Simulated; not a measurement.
Input:

Input:
```yaml
crystal:
  lattice:
    - [6.2414245135, 0.0, 0.0]
    - [0.0, 6.2414245135, 0.0]
    - [0.0, 0.0, 3.9789081381]
  atoms:
    - { symbol: Ti, position: [0.696377117, 0.8726146716, 0.5] }
    - { symbol: Ti, position: [0.303622883, 0.1273853284, 0.5] }
    - { symbol: Ti, position: [0.1273853284, 0.696377117, 0.5] }
    - { symbol: Ti, position: [0.8726146716, 0.303622883, 0.5] }
    - { symbol: Ga, position: [0.3959014809, 0.8176067321, 0.0] }
    - { symbol: Ga, position: [0.6040985191, 0.1823932679, 0.0] }
    - { symbol: Ga, position: [0.1823932679, 0.3959014809, 0.0] }
    - { symbol: Ga, position: [0.8176067321, 0.6040985191, 0.0] }
    - { symbol: Ga, position: [0.5, 0.5, 0.5] }
    - { symbol: Ga, position: [0.0, 0.0, 0.0] }
kpoints:
  mp_grid: { grid: [7, 7, 10] }
  band_path:
    path:
      - [[0.0, 0.0, 0.0], [0.0, 0.5, 0.0], [0.5, 0.5, 0.0], [0.0, 0.0, 0.0], [0.0, 0.0, 0.5], [0.0, 0.5, 0.5], [0.5, 0.5, 0.5], [0.0, 0.0, 0.5]]  # Γ-X-M-Γ-Z-R-A-Z
      - [[0.0, 0.5, 0.0], [0.0, 0.5, 0.5]]  # X-R
      - [[0.5, 0.5, 0.0], [0.5, 0.5, 0.5]]  # M-A
    npoints: 12
hamiltonian:
  xc: r2scan
  pseudopotentials: { paw: { folder: ./paw }, kind: paw }
scf:
  n_extra_bands: 20
  convergence: { dr2_threshold: 0.0000000001 }
  occupations: { method: gaussian, width: 0.1 }
checkpoint: { write: metal.run }
output:
  forces: true
  stress: true
  eigenvalues: true
  cutoff_correction: 700 eV
  dos:
    e_range: [-15.0, 12.0]
    de: 0.05
    nscf_kmesh: { grid: [10, 10, 16] }
    projected: { site_lists: { cell: [Ga, Ti] } }
```

Output (shortened):

```
Pseudopotential: Ti, paw, valence charge 12
Pseudopotential: Ga, paw, valence charge 13
Functional definition: r2SCAN
Crystal: 10 atoms, lattice volume = 155.000 Å³
Basis set: ecut = 500 eV, 3955 PW (Γ), exchange–correlation on 192×192×120 points (64 copies of the dense FFT grid, shifted against one another)
Bands: 83, of which v1, the nominal top of the filled ones, is band 63 counted from 1 (62 counted from 0)
Symmetry: 8 space group operations
Space group: P4/m (ITA 83), of the structure as read, at distance tolerance 5.4e-5 Å
k-points: 78 of 490
SCF iter   1: F=—  HF=-32764.833002 eV  |F-HF|=—  |Δ(HF+E_count)|=         —  Δρ=4.52e-2  dr2=5.73e0  dr2_τ=7.88e-2  ethr=3.10e-3  ⟨swp⟩=5.3  Hψ=20482  notcnv=0  defer=53
preconditioner: auto → Kerker (q_TF=auto, 2.636 Å⁻¹)
SCF iter   2: F=—  HF=-32764.390622 eV  |F-HF|=—  |Δ(HF+E_count)|=   4.42e-1  Δρ=3.14e-2  dr2=2.00e0  dr2_τ=2.14e-2  ethr=3.10e-3  ⟨swp⟩=2.1  Hψ=11756  notcnv=0  defer=922
SCF iter   3: F=—  HF=-32764.419473 eV  |F-HF|=—  |Δ(HF+E_count)|=   2.89e-2  Δρ=1.23e-2  dr2=6.33e-1  dr2_τ=5.48e-3  ethr=1.59e-3  ⟨swp⟩=2.1  Hψ=9867  notcnv=0  defer=922
SCF iter   4: F=—  HF=-32764.265640 eV  |F-HF|=—  |Δ(HF+E_count)|=   1.54e-1  Δρ=4.07e-3  dr2=3.61e-2  dr2_τ=6.11e-4  ethr=5.02e-4  ⟨swp⟩=2.1  Hψ=9961  notcnv=0  defer=921
SCF iter   5: F=—  HF=-32764.268354 eV  |F-HF|=—  |Δ(HF+E_count)|=   2.71e-3  Δρ=1.18e-3  dr2=3.17e-3  dr2_τ=8.05e-5  ethr=2.87e-5  ⟨swp⟩=2.0  Hψ=8241  notcnv=0  defer=901
SCF iter   6: F=—  HF=-32764.269759 eV  |F-HF|=—  |Δ(HF+E_count)|=   1.41e-3  Δρ=4.86e-4  dr2=4.39e-4  dr2_τ=4.22e-6  ethr=2.52e-6  ⟨swp⟩=2.0  Hψ=9192  notcnv=0  defer=901
SCF iter   7: F=—  HF=-32764.269939 eV  |F-HF|=—  |Δ(HF+E_count)|=   1.80e-4  Δρ=1.61e-4  dr2=3.81e-5  dr2_τ=1.24e-6  ethr=3.49e-7  ⟨swp⟩=2.0  Hψ=9283  notcnv=0  defer=901
SCF iter   8: F=—  HF=-32764.269939 eV  |F-HF|=—  |Δ(HF+E_count)|=   2.72e-7  Δρ=9.76e-5  dr2=1.16e-5  dr2_τ=1.56e-7  ethr=3.03e-8  ⟨swp⟩=2.0  Hψ=9214  notcnv=0  defer=901
SCF iter  14: F=-32764.269935 eV  HF=-32764.269935 eV  |F-HF|=4.00e-11  |Δ(HF+E_count)|=  5.20e-10  Δρ=2.15e-7  dr2=9.61e-11  dr2_τ=1.63e-12  ethr=1.00e-12  ⟨swp⟩=8.9  Hψ=32469  notcnv=0
SCF 1 converged in 14 iterations: F = -32764.269935 eV  dr2 = 9.61e-11
NSCF: frozen V_eff on 111 k-points
NSCF: frozen V_eff on 243 k-points
SCF converged after 14 iterations
Free energy (F): -32764.269935 eV
Harris-Foulkes:  -32764.269935 eV  (|F-HF|=4.00e-11)
Internal energy: -32764.245406 eV  (E = F + TS)
E sigma→0 (E₀):  -32764.257671 eV
Entropy (-TS):   -0.024529 eV (-2.453 meV/atom)
Estimated correction to a cutoff of 700 eV: -0.020200 eV
Fermi energy:    13.386812 eV
--- Per-component energies (eV) ---
  E_band       = -648.665835
  E_kinetic    = 1798.440310
  E_local      = -10013.942808  (includes V_loc(G=0)·N_el)
  E_nonlocal   = -311.873162
  E_hartree    = 6022.124309
  E_xc         = -799.265224
  E_vxc        = -999.362538  (∫ρ·V_xc dr)
  E_paw        = -16229.302890  (= ΣΔE_a)
  E_vpaw       = -3227.367188  (= ΣTr[D̂ρ^β])
  E_aug_tail   = 0.000106  (compensation charges beyond the density's cutoff)
  E_vtau       = 61.190540  (kinetic-family band-sum trace: ∫τ·v_τ [+ j·A + Jᵃ·Aᵃ] dr)
  E_ewald      = -13225.493830
  E_core_change = -4.932217  (= ΣΔE_core)
  E_smearing   = -0.024529  (= −TS)
  E_closure    =  0.000000  (closes the sum)
  Σ components = -32764.269935   (vs F -32764.269935, Δ=0.00e0)
  [band-id]    e_kinetic+e_local+e_nonlocal+2·e_hartree+e_vxc+e_vpaw+e_augmentation_tail+e_vtau = -648.666122   (vs E_band -648.665835, Δ=-2.87e-4)
--- Forces (eV/Å), atoms counted from 1 ---
  atom   1  Ti    -0.00031647     0.00016107     0.00000000
  atom   2  Ti     0.00031647    -0.00016107     0.00000000
  atom   3  Ti    -0.00016107    -0.00031647     0.00000000
  atom   4  Ti     0.00016107     0.00031647     0.00000000
  atom   5  Ga     0.00035432    -0.00067790     0.00000000
  atom   6  Ga    -0.00035432     0.00067790     0.00000000
  atom   7  Ga     0.00067790     0.00035432     0.00000000
  atom   8  Ga    -0.00067790    -0.00035432     0.00000000
  atom   9  Ga     0.00000000     0.00000000     0.00000000
  atom  10  Ga     0.00000000     0.00000000     0.00000000
  max |Σ_I F_I| component: 6.94e-18 eV/Å
--- Stress (GPa, compression-positive) ---
        0.001489       0.000007       0.000000
       -0.000007       0.001489       0.000000
        0.000000       0.000000       0.003560
  P = ⅓ Tr σ = 0.0022 GPa (0.022 kbar)
--- Band table (eV; the first three rows and the last of 78) ---
  k-point 0: bands = ["-45.7963", "-45.7534", "-45.7534", "-45.7513", "-21.1335", "-21.1121", "-21.0885", "-21.0885", "-21.0866", "-21.0833", "-21.0312", "-21.0312", "-20.8917", "-20.8609", "-20.7760", "-20.7760", "-2.0804", "-1.9616", "-1.9593", "-1.9593", …
  k-point 1: bands = ["-45.7962", "-45.7533", "-45.7533", "-45.7512", "-21.1358", "-21.1118", "-21.0902", "-21.0902", "-21.0882", "-21.0828", "-21.0309", "-21.0309", "-20.8916", "-20.8608", "-20.7759", "-20.7759", "-2.0787", "-1.9579", "-1.9579", "-1.9547", …
  k-point 2: bands = ["-45.7960", "-45.7531", "-45.7531", "-45.7511", "-21.1420", "-21.1111", "-21.0945", "-21.0945", "-21.0923", "-21.0818", "-21.0303", "-21.0303", "-20.8913", "-20.8606", "-20.7758", "-20.7758", "-2.0743", "-1.9531", "-1.9531", "-1.9353", …
  k-point 77: bands = ["-45.7779", "-45.7722", "-45.7684", "-45.7328", "-21.1350", "-21.1289", "-21.1233", "-21.0856", "-21.0804", "-21.0643", "-21.0546", "-20.9971", "-20.9048", "-20.9002", "-20.8104", "-20.7359", "-1.9798", "-1.9669", "-1.9609", "-1.9311", …
```

Cost: around 7 core-minutes (rough) on shared cores.

The workflow started from a Materials Project entry (that database holds measured and hypothetical structures alike); the Crystallography Open Database files this formula in space group No. 83, but the cells were not matched. Its standing as an ambient phase is unchecked. Symmetry was held in the r²SCAN relaxation; whether a distortion lowers the energy is not shown. No spin polarisation was allowed. Scalar-relativistic: spin–orbit coupling is off unless named, which matters more the heavier the elements.

Potentials: the earlier of the program's two PAW sets. The files were generated under PBE; for other functionals the program regenerates the frozen cores, and for LDA and PBEsol the local potential too.

The program is a plane-wave DFT code.
